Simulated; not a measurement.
Formation energies at 0 K from PBEsol (plane waves, PAW), against the elements in the same set-up, with no fitted corrections:

| phase | ΔH_f (eV/atom) |
|---|---|
| W3N4, Pm-3m (N on 1b, N on 3d, W on 3c) | -0.228 |
| W2N, P4/mmm (W on 1a, W on 1d, N on 1c) | -0.141 |

**Question.** Is WN, NiAs type stable against these phases and the elements? Estimate its formation energy too.

**Answer.** Its ΔH_f is -0.384 eV/atom. The lowest competing mixture is 0.70 W3N4 + 0.30 W2N (fractions of atoms) at -0.202 eV/atom, so it lies 183 meV/atom below it and is stable within this set. The full set behind this holds at least three quarters of the ordered compounds of these elements in the selection from the Crystallography Open Database that was checked; others could change the result.

Constructed cells (a structure type filled with these elements, in neither database checked): W2N, P4/mmm (W on 1a, W on 1d, N on 1c). Typed or built starts, not in the databases checked: WN, NiAs type. Standing as an ambient phase not checked: W3N4, Pm-3m (N on 1b, N on 3d, W on 3c). Began spin-polarised and lost the moments: WN, NiAs type. Unstable at this level: W3N4, Pm-3m (N on 1b, N on 3d, W on 3c). All cells were relaxed under the symmetry of their starts (and spin orders); stability against distortions was not tested throughout. Rows with no word on spin ran without spin polarisation. Spin–orbit coupling is left out wherever it is not named.

Potentials: the later of the program's two PAW sets.

Formation energies count from the lowest solids of the elements computed at the same level, not from gases.
